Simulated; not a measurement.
LiC6:
Space group P6/mmm (No. 191); a = b = 4.3092 Å, c = 3.6564 Å, α = β = 90.00°, γ = 120.00°

| atom | site | symmetry | x | y | z |
|---|---|---|---|---|---|
| Li | 1a | 6/mmm | 0.0000 | 0.0000 | 0.0000 |
| C | 6k | m2m | 0.3336 | 0.3336 | 0.5000 |

Relaxed at zero pressure with PBEsol in a plane-wave PAW code.

Q: The volume is lowered by 9 % and shape and atoms relax at that volume. What pressure results, and how do the axes share the change?

A: 7.5 GPa; a -0.6 %, b -0.6 %, c -7.9 %; the energy rises by 16 meV/atom.

Q: Give the new structure.

A: 
Space group P6/mmm (No. 191); a = 4.284 Å, b = 4.284 Å, c = 3.366 Å, α = 90.00°, β = 90.00°, γ = 120.00°

```csv
atom,site,symmetry,x,y,z
Li,1a,6/mmm,0.0000,0.0000,0.0000
C,6k,m2m,0.3338,0.3338,0.5000
```

The phase is kept; no other phase was compared at this pressure.

The first step of the workflow began from a Materials Project structure, measured or hypothetical; the Crystallography Open Database copy checked does not list it. Its standing as an ambient phase is unchecked. Symmetry was held in the PBEsol relaxation; whether a distortion lowers the energy is not shown.

Potentials: the earlier of the program's two PAW sets. The files were generated under PBE; for other functionals the program regenerates the frozen cores, and for LDA and PBEsol the local potential too.
